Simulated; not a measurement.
MnAl7 and its competing phases

These are results of DFT PBE, scalar-relativistic, plane waves, PAW, not measurements. All cells share a 420 eV cutoff and Γ-centred k meshes spaced about 0.3 Å⁻¹ or finer (0.25 for metals, 2π included). Spin is collinear in cells that carry moments; the others ran without spin or lost their moments.

Formation energies are uncorrected and refer to the elements' standard structures at the same level.

These are static total energies at zero pressure. The magnetic state reached may not be the lowest.

The competitors are the elements and 6 reference phases of this chemical system (from databases or known types: Mn3Al, Mn4Al11, MnAl, MnAl12, MnAl3, MnAl6), relaxed at the same level; other known phases may be missing.

The candidate was reached from: a cell proposed by chemical analogy.

```cif
data_structure
_symmetry_space_group_name_H-M 'I4/mmm'
_symmetry_Int_Tables_number 139
_cell_length_a 3.8921
_cell_length_b 3.8921
_cell_length_c 16.3075
_cell_angle_alpha 90.000
_cell_angle_beta 90.000
_cell_angle_gamma 90.000
_cell_volume 247.04
loop_
_atom_site_label
_atom_site_type_symbol
_atom_site_symmetry_multiplicity
_atom_site_Wyckoff_symbol
_atom_site_fract_x
_atom_site_fract_y
_atom_site_fract_z
_atom_site_occupancy
Al1 Al 2 b 0.50000 0.50000 0.00000 1
Al2 Al 8 g 0.00000 0.50000 0.11805 1
Al3 Al 4 e 0.50000 0.50000 0.24553 1
Mn1 Mn 2 a 0.00000 0.00000 0.00000 1
```

The lowest competing mixture at this composition:

```csv
phase,space group,source,share of atoms,ΔE_f (eV/atom)
MnAl6,Cmcm (No. 63),Materials Project,0.7292,-0.164
MnAl12,Im-3 (No. 204),Materials Project,0.2708,-0.092
```

Question: What are the hull's energy here, the candidate's formation energy and its margin?

Answer: The hull lies at -0.145 eV/atom, the weighted sum of the last column. The candidate has -0.064 eV/atom, which is 81 meV/atom above it (80 meV/atom from unrounded values). The candidate matches no cell in the subsets of the Crystallography Open Database and the Materials Project at hand. It is metastable at best. Phonons aren't part of this comparison. It carries parallel moments up to 2.3 μB.
